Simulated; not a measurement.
## Quadrupolar parameters in SrTiSi₂O₇

The cell is a Materials Project structure (computed, not necessarily an observed phase), atoms as given.

```cif
data_SrTiSi2O7
_symmetry_space_group_name_H-M 'Cmcm'
_symmetry_Int_Tables_number 63
_cell_length_a 5.4114
_cell_length_b 14.6917
_cell_length_c 7.1484
_cell_angle_alpha 90.000
_cell_angle_beta 90.000
_cell_angle_gamma 90.000
loop_
_atom_site_label
_atom_site_type_symbol
_atom_site_symmetry_multiplicity
_atom_site_Wyckoff_symbol
_atom_site_fract_x
_atom_site_fract_y
_atom_site_fract_z
Sr Sr 4 c 0.5000 0.3012 0.7500
Ti Ti 4 c 0.5000 0.3910 0.2500
Si Si 8 f 0.5000 0.1084 0.4750
O9 O 4 c 0.5000 0.8614 0.7500
O10 O 4 c 0.5000 0.5053 0.2500
O11 O 16 h 0.2502 0.8465 0.0616
O17 O 4 b 0.5000 0.0000 0.5000
```

One atom of each set is listed; the run and its k-mesh use a cell of 22 atoms with edges of 7.83, 7.83, 7.15 Å.

All values are calculated (DFT, r2SCAN, plane waves and PAW, scalar-relativistic, 500 eV cutoff, Γ-centred 5×5×4 k-points, Fermi–Dirac smearing 0.02 eV), not measured.

Conventions: |V_zz| ≥ |V_yy| ≥ |V_xx|, η = (V_xx − V_yy)/V_zz, C_Q = eQV_zz/h.

87Sr: I = 9/2, Q = 305.0 mb; Ti-49: I = 7/2, Q = 247.0 mb; ¹⁷O: I = 5/2, Q = -25.58 mb. Q values from Pyykkö, Mol. Phys. 116, 1328 (2018).

| site | atoms | first shell | V_zz (10²¹ V/m²) | η | C_Q (MHz) |
| --- | --- | --- | --- | --- | --- |
| Sr | 2 | 11 O at 2.69–2.89 Å | -4.48 | 0.09 | -33.1 |
| Ti | 2 | 5 O at 1.68–2.02 Å | -1.52 | 0.33 | -9.08 |
| Si | 4 | 4 O at 1.60–1.67 Å | 2.33 | 0.81 | – |
| O9 | 2 | 2 Si at 1.67 Å, angle 149°; also 2 Sr at 2.85 Å | 8.51 | 0.11 | -5.26 |
| O10 | 2 | 1 Ti at 1.68 Å; also 1 Sr at 2.84 Å | 0.36 | 0.55 | -0.222 |
| O11 | 8 | 1 Si at 1.63 Å, 1 Ti at 2.02 Å, angle 133°; also 2 Sr at 2.69–2.89 Å | 5.48 | 0.16 | -3.39 |
| O17 | 2 | 2 Si at 1.60 Å, angle 180° | 10.03 | 0.21 | -6.21 |

At Ti V_zz points along its shortest bond, to O (within 1°). At O17 V_zz points along the line of its two bonds (within 2°).

Si has no stable isotope with a ground-state quadrupole moment in the table, so no C_Q is given.

At this cell the r2SCAN pressure is -5 GPa, so with r2SCAN the cell would shrink if it were relaxed. The entry's cell may itself be off. The largest force is 0.7 eV/Å, so the atoms aren't at the calculated equilibrium and relaxing them would move these values. Without spin–orbit coupling (the program notes it for Sr) the gradients can shift by some per cent, and by up to a factor of two, as the program warns.

Run time: the run behind this (22 atoms in its input) took 71 s of wall time on one thread of Intel Xeon Platinum 8488C (Sapphire Rapids). Command: `dft run input.yaml --threads 1 --pin off --max-ram 2560MiB --backend cpu --events-out ev --progress --plain --runs-dir out`. The host was shared, so the time is rough. The program was a development build.
